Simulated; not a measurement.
The geometry is COD entry 1537629, unchecked; take it as a test cell. The listed cell was then made from it by scaling, straining or moving an atom.

ScIr: DFT, PBEsol, all-electron PAW with datasets made for the crystal, scalar-relativistic. What sets it apart from a plain run of this crystal: volume scaled by 0.99.

Command: `dft run input.yaml --threads 1 --pin off --max-ram 3072MiB --backend cpu --events-out ev --progress --plain --runs-dir out` The run took 9.3 s on 1 thread of Arm Neoverse V2, on a shared host, peak memory 0.47 GiB.

```yaml
crystal:
  lattice:
    - [3.1952775119, 0.0, 0.0]
    - [0.0, 3.1952775119, 0.0]
    - [0.0, 0.0, 3.1952775119]
  atoms:
    - { symbol: Sc, position: [0.5, 0.5, 0.5] }
    - { symbol: Ir, position: [0.0, 0.0, 0.0] }
kpoints:
  mp_grid: { grid: [11, 11, 11] }
scf:
  occupations: { method: fermi_dirac, width: 0.05 }
hamiltonian:
  xc: pbesol
  pseudopotentials: { kind: all_electron, datasets: crystal }
output:
  forces: true
  stress: true
  eigenvalues: true
  efg: { contact_densities: true }
```

Output (standing set-up lines are left out):

```
Crystal: 2 atoms, lattice volume = 32.623 Å³
iter 1 solved again at ethr=2.72e-2 eV; its pass at ethr=1.00e-1 eV (dr2=7.61e0 eV) is discarded
SCF iter   1: F=—  HF=-505664.078755 eV  |F-HF|=—  |Δ(HF+E_count)|=         —  Δρ=1.37e-1  dr2=7.77e0  ethr=2.72e-2  ⟨swp⟩=2.0  Hψ=6186  notcnv=0
preconditioner: auto → none  [insulator: Δε(μ)=0.317 eV  Ē_g=7.196 eV  σ=0.050 eV  W_gap=0.66  n_scr=6 (ndim 8)  ℏωp=22.5 eV  f_vac=0.000  D(μ)=0.14/eV (n_scr^D=0)  ε∞_Penn≈10.8]
SCF iter   2: F=—  HF=-505665.603502 eV  |F-HF|=—  |Δ(HF+E_count)|=    1.52e0  Δρ=1.68e-1  dr2=1.55e1  ethr=2.72e-2  ⟨swp⟩=3.3  Hψ=3058  notcnv=0
iter 3 solved again at ethr=1.39e-3 eV; its pass at ethr=2.72e-2 eV (dr2=3.88e-1 eV) is discarded
SCF iter   3: F=—  HF=-505662.964146 eV  |F-HF|=—  |Δ(HF+E_count)|=    2.64e0  Δρ=2.60e-2  dr2=3.84e-1  ethr=1.39e-3  ⟨swp⟩=2.4  Hψ=4979  notcnv=0
SCF iter   4: F=—  HF=-505662.959662 eV  |F-HF|=—  |Δ(HF+E_count)|=   4.48e-3  Δρ=2.89e-2  dr2=5.18e-1  ethr=1.37e-3  ⟨swp⟩=3.5  Hψ=3079  notcnv=0
SCF iter   5: F=—  HF=-505662.886459 eV  |F-HF|=—  |Δ(HF+E_count)|=   7.32e-2  Δρ=8.48e-3  dr2=4.69e-2  ethr=1.37e-3  ⟨swp⟩=3.0  Hψ=2534  notcnv=0
SCF iter   6: F=—  HF=-505662.881568 eV  |F-HF|=—  |Δ(HF+E_count)|=   4.89e-3  Δρ=4.23e-3  dr2=1.14e-2  ethr=1.68e-4  ⟨swp⟩=2.0  Hψ=2930  notcnv=0
SCF iter   7: F=—  HF=-505662.881420 eV  |F-HF|=—  |Δ(HF+E_count)|=   1.48e-4  Δρ=1.23e-3  dr2=9.64e-4  ethr=4.08e-5  ⟨swp⟩=2.1  Hψ=2276  notcnv=0
SCF iter   8: F=—  HF=-505662.881282 eV  |F-HF|=—  |Δ(HF+E_count)|=   1.38e-4  Δρ=4.29e-4  dr2=1.15e-4  ethr=3.44e-6  ⟨swp⟩=2.1  Hψ=2761  notcnv=0
SCF iter   9: F=—  HF=-505662.881265 eV  |F-HF|=—  |Δ(HF+E_count)|=   1.72e-5  Δρ=6.59e-5  dr2=2.95e-6  ethr=4.11e-7  ⟨swp⟩=2.1  Hψ=1975  notcnv=0
SCF iter  10: F=—  HF=-505662.881249 eV  |F-HF|=—  |Δ(HF+E_count)|=   1.61e-5  Δρ=1.61e-5  dr2=1.59e-7  ethr=1.05e-8  ⟨swp⟩=2.9  Hψ=2066  notcnv=0
SCF iter  11: F=-505662.881249 eV  HF=-505662.881249 eV  |F-HF|=5.47e-9  |Δ(HF+E_count)|=   2.37e-8  Δρ=3.21e-6  dr2=6.81e-9  ethr=5.68e-10  ⟨swp⟩=2.8  Hψ=2058  notcnv=0
SCF 1 converged in 11 iterations: F = -505662.881252 eV  dr2 = 6.81e-9
  Residual-converged pass: ⟨swp⟩=3.5  Hψ=2704  notcnv=0  max |occ|·‖R‖ = 5.2e-6 eV (tolerance 5.3e-6 eV)  dr2=6.55e-9  dr2_onsite=1.51e-9  max |Δocc| = 4.0e-10
  greatest PAW one-centre occupation: 0.998 electrons in one spin orbital (limit 2), on the Ir atom at site 1 (counted from 0), in its partial waves of l = 1
SCF converged after 11 iterations
Free energy (F): -505662.881252 eV
Harris-Foulkes:  -505662.881252 eV  (|F-HF|=5.47e-9)
Internal energy: -505662.879658 eV  (E = F + TS)
E sigma→0 (E₀):  -505662.880455 eV
Entropy (-TS):   -0.001594 eV (-0.797 meV/atom)
Past the cutoff: the bands carry plane waves up to 1.75 times it, of which those up to 1.5 times it add -0.000497 eV an atom, each by itself; the spheres take 0.000274 eV an atom off the energy for waves past 1.75 times it
By the cutoff:   a pressure is off by up to 0.007 GPa (1.2 times the spheres' own share and the shells' term, over an atom's volume, and 0.004 GPa: a bound that held against runs at twice the plane waves)
Past the cutoffs: a stress includes 0.0009 GPa for waves and charges beyond them, in addition to the slope of what the spheres take
In the spheres:  the bands' charges fall short by 7.4e-7 e at most (sound up to 1e-3)
Fermi energy:    21.073744 eV
--- Per-component energies (eV) ---
  The terms above E_closure are by the made datasets' own strengths, without shells solved beside the bands.
--- Forces (eV/Å), atoms counted from 1 ---
  atom   1  Sc     0.00000000    -0.00000000    -0.00000000
  atom   2  Ir     0.00000000     0.00000000     0.00000000
  max |Σ_I F_I| component: 1.95e-29 eV/Å
--- Stress (GPa, compression-positive) ---
       -1.013315       0.000000       0.000000
        0.000000      -1.013315       0.000000
        0.000000       0.000000      -1.013315
  P = ⅓ Tr σ = -1.0133 GPa (-10.133 kbar)
--- PAW observables at the nuclei: V_zz in 10²¹ V/m², potentials from the cell's mean, atoms counted from 1 ---
  atom   1  Sc V_zz =    +0.000000   η = 0.0000   by run symmetry: forbidden
            electrostatic potential = -2378.938727 V   contact ρ = 48477.163927 e/Å³
  atom   2  Ir V_zz =    -0.000000   η = 0.0000   by run symmetry: forbidden
            electrostatic potential = -15785.210306 V   contact ρ = 11145838.653067 e/Å³
--- Band table (eV; the first three rows and the last of 56) ---
  k-point 0: bands = ["-70.9767", "-27.8351", "-27.8075", "-27.8075", "-27.8075", "-6.4548", "-6.4548", "-6.4548", "13.0694", "16.0827", "16.0827", "19.2497", "19.2497", "19.2497", "23.3846", "23.3846", "25.5232", "25.5232", "25.5232"]
  k-point 1: bands = ["-70.9766", "-27.8924", "-27.8070", "-27.8070", "-27.7531", "-6.4815", "-6.4540", "-6.4540", "13.2358", "16.1499", "16.1999", "19.2105", "19.2105", "19.2904", "23.2264", "23.4293", "25.1244", "25.1244", "25.4418"]
  k-point 2: bands = ["-70.9761", "-27.9589", "-27.8055", "-27.8055", "-27.6943", "-6.5526", "-6.4519", "-6.4519", "13.7121", "16.3426", "16.5282", "19.1092", "19.1092", "19.4042", "22.7972", "23.4937", "24.3518", "24.3518", "25.2201"]
  k-point 55: bands = ["-70.9709", "-27.8649", "-27.8641", "-27.8641", "-27.7502", "-6.6988", "-6.6988", "-6.6971", "17.3572", "17.4386", "17.4386", "19.7707", "19.7707", "19.7760", "21.1763", "21.1763", "25.5064", "25.5064", "25.9543"]
```
